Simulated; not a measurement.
Zn2SnO4 (space group Imma)

```
CELL_PARAMETERS angstrom
     -2.99632     3.12125     4.33582
      2.99632    -3.12125     4.33582
      2.99632     3.12125    -4.33582
ATOMIC_POSITIONS crystal
  Zn 0.89187 0.14187 0.75000
  Zn 0.10813 0.85813 0.25000
  Zn 0.50000 0.50000 0.50000
  Zn 0.50000 0.00000 0.00000
  Sn 0.00000 0.50000 0.50000
  Sn 0.50000 0.50000 0.00000
  O  0.25291 0.73566 0.51725
  O  0.74709 0.26434 0.48275
  O  0.71840 0.73566 0.98275
  O  0.28160 0.26434 0.01725
  O  0.25098 0.26614 0.51517
  O  0.74902 0.73386 0.48483
  O  0.25098 0.73581 0.98483
  O  0.74902 0.26419 0.01517
```

The slice is a (001) plane (indices of the conventional cell) through the point (0.251, 0.266, 0.515) (fractional), spanned by u = [011] and v = [101] in vectors of this cell: u (5.99 Å) and v (6.24 Å, at 90° to u). It covers one period; positions are fractions (u, v).

Level of theory: PBEsol (plane waves to 420 eV, PAW, scalar-relativistic). k mesh 6×6×6. Inside the PAW spheres the values are not all-electron values, and peaks at nuclei hang on which shells count as valence. This structure of Zn2SnO4 comes from the Materials Project and wasn't matched to a measured cell, so whether it has been observed is unchecked. Zn2SnO4 was relaxed with its symmetry unable to fall.

Around which element is the density of the highest valence band (whole band, smooth part) largest on this plane?

O. Mean over a disc round each atom, of radius 0.45 times the shortest bond: O 0.006, Sn 0.000 e/Å³.

What is the ELF at the midpoint of the shortest Sn–O line in this plane (2.10 Å)?

0.3.

What is the valence density on the shortest Sn–O line in this plane (2.10 Å), at its midpoint?

0.63 e/Å³.

Predict the map of the electrostatic potential energy of an electron, from the cell's mean on the slice.


```
v \ u  0.00  0.09  0.17  0.26  0.35  0.43  0.52  0.61  0.70  0.78  0.87  0.96
-----  ----  ----  ----  ----  ----  ----  ----  ----  ----  ----  ----  ----
0.88      x  <0.0  <0.0     x  <0.0   1.8   5.4   7.6   7.0   7.0   7.6   4.9
0.75    3.7  <0.0     x     x     x  <0.0   6.8   8.1   8.0   8.0   8.1   6.5
0.62      x  <0.0  <0.0     x  <0.0   1.7   5.3   7.6   6.9   7.0   7.5   4.9
0.50      x     x   3.1   2.9     x     x     x   4.9   5.1   5.2     x     x
0.38      x  <0.0  <0.0     x  <0.0   1.8   5.4   7.6   6.9   6.9   7.5   4.9
0.25    3.7  <0.0     x     x     x  <0.0   6.8   8.1   8.0   8.0   8.1   6.5
0.12      x  <0.0  <0.0     x  <0.0   1.7   5.5   7.6   7.0   7.1   7.6   4.9
0.00      x     x   3.1   2.9     x     x     x   4.9   5.2   5.4     x     x
```

Values: electrostatic potential energy of an electron, from the cell's mean, in eV. Points within 0.8 Å of a nucleus are blanked (x), as the pseudised field means little there. Values under 0 eV are shown only as <0.0. The zero, the cell's mean, hangs on the PAW cores.
